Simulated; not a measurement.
**Screening candidate structures of Hf₄F₃**

The calculation used DFT PBE, scalar-relativistic, plane waves, PAW. The screen uses 420 eV, coarse Γ-centred meshes (up to 0.6 Å⁻¹ on the start cell), Gaussian smearing of 0.2 eV, tolerances of 0.08 eV/Å and 0.8 GPa and 16 steps at most, with the symmetry of each start kept. No spin polarisation. Energies are free energies per atom, good to about 0.1 eV/atom between metallic cells, end volumes are rough, and groups of ends are read at 0.1 Å.

The candidates are structure types from databases with the species swapped, cells proposed by chemical analogy and random cells on Wyckoff sites, with guessed sizes.

```
 #                    made from                    sites  V start (Å³/atom)
 1          Sn3As4 cell (P-43m)              Hf 4e; F 3d               17.8
 2          random sites (Immm)          Hf 8n; F 4h, 2b               15.8
 3          random sites (P6mm)  Hf 2b, 1a, 1a; F 2b, 1a               18.5
 4          random sites (P6mm)          Hf 2b, 2b; F 3c               19.4
 5          random sites (P4mm)          Hf 4d; F 1b, 2c               17.8
 6          Nb4N3 cell (I4/mmm)      Hf 4c, 4e; F 4d, 2a               14.5
 7   proposed by analogy (R-3m)      Hf 6c, 6c; F 3a, 6c               15.4
 8         random sites (Pm-3m)          Hf 3d, 1a; F 3c               19.0
 9        random sites (P6/mmm)          Hf 3f, 1b; F 3g               17.7
10         Zr4Al3 cell (P6/mmm)          Hf 2e, 2d; F 3f               19.5
11  proposed by analogy (Pm-3m)          Hf 1a, 3c; F 3d               15.4
12        random sites (P6/mmm)          Hf 4h; F 2c, 1a               18.9
13  proposed by analogy (P-3m1)      Hf 2d, 2d; F 1a, 2d               15.4
14        random sites (P4/mmm)      Hf 2f, 2h; F 1b, 2g               18.4
15        random sites (P6/mmm)          Hf 3f, 1a; F 3g               17.4
16        random sites (P4/mmm)      Hf 4m; F 1b, 1a, 1d               18.8
17         random sites (P-62m)          Hf 3f, 1a; F 3g               18.9
18        random sites (P4/mmm)      Hf 2e, 2f; F 2h, 1b               16.7
19           Ti4H3 cell (P-42m)      Hf 4n; F 1a, 1c, 1d               15.7
20         random sites (I-4m2)      Hf 8i; F 2b, 2a, 2c               18.8
21        random sites (I4/mmm)      Hf 4e, 4d; F 4c, 2b               19.8
22   proposed by analogy (R-3m)      Hf 6c, 6c; F 6c, 3a               15.4
23        random sites (P6/mmm)          Hf 3g, 1b; F 3f               19.3
24         random sites (F-43m)     Hf 16e; F 4d, 4b, 4c               17.4
25  proposed by analogy (I-43d)            Hf 16c; F 12a               15.4
26          random sites (P31m)          Hf 3c, 1a; F 3c               15.4
27          random sites (C222)  Hf 2a, 4i, 2b; F 4k, 2d               16.0
28         random sites (I-4m2)  Hf 2a, 4f, 2c; F 4f, 2b               16.5
29        random sites (P6/mmm)          Hf 2d, 2c; F 3g               18.5
```

**Question.** Which candidates end lowest after the short relaxation, and how do the others rank?

**Answer.** The lowest end has space group P-3m1 (No. 164) and 17.3 Å³/atom; only candidate 13 reaches it. The lowest start before relaxing, candidate 13, is that one.

```
 #  E start (eV/atom)  E end (eV/atom)  end group  V end (Å³/atom)       finished  same end as
13               0.12             0.00      P-3m1             17.3            yes            -
19               0.39             0.16      P-42m             17.4            yes            -
 1               0.19             0.17      P-43m             17.8            yes            -
 3               2.08             0.24       P6mm             20.6            yes            -
 7               1.03             0.34       R-3m             19.8            yes            -
22               0.72             0.34       R-3m             19.7            yes            7
26               4.58             0.42       P31m             20.0            yes            -
27               2.45             0.48       C222             21.9            yes            -
15               1.86             0.49     P6/mmm             21.0            yes            -
17               2.66             0.50     P6/mmm             21.2  stopped early           15
 9               1.62             0.51     P6/mmm             18.6            yes            -
23               0.78             0.52     P6/mmm             20.3            yes           15
25               1.33             0.54      I-43d             17.6            yes            -
 6               0.68             0.55     I4/mmm             16.4            yes            -
21               1.17             0.61     I4/mmm             21.3            yes            -
11               0.66             0.65      Pm-3m             15.9            yes            -
 4               7.19             0.76     P6/mmm             21.3            yes            -
10               1.02             0.91     P6/mmm             16.8            yes            -
 8               0.93             0.91      Pm-3m             20.4            yes            -
 2               4.99             0.92       Immm             21.1            yes            -
18               4.24             0.98     P4/mmm             18.0            yes            -
28               4.96             1.00      I-4m2             17.4  stopped early            -
14               3.68             1.04     P4/mmm             19.3            yes            -
12               3.24             1.06     P6/mmm             22.3            yes            -
20               2.19             1.08     I4/mmm             20.0            yes            -
 5               1.64             1.09       P4mm             21.8            yes            -
29               6.59             1.38     P6/mmm             35.7            yes            -
24               7.43             1.86      F-43m             27.1            yes            -
16               7.19             2.34     P4/mmm             30.1            yes            -
```

Energies count from the lowest end; groups are read at 0.1 Å. Cells stopped early, at the step cap or the time limit, are upper bounds. Ends are matched loosely, so a merged end can be a slightly distorted copy, and ends listed apart can be strained forms of one structure.

These runs have no spin–orbit coupling, which can matter for Hf. A magnetic state wasn't ruled out in cells without spin, among them P-3m1, P-42m, P-43m, P6mm. The runs shown took about 19 CPU minutes on AMD EPYC 9R45 96-Core Processor (Zen 5), a shared host. Some structure types and database cells were kept out of the candidates from the start, so a known form may be missing.
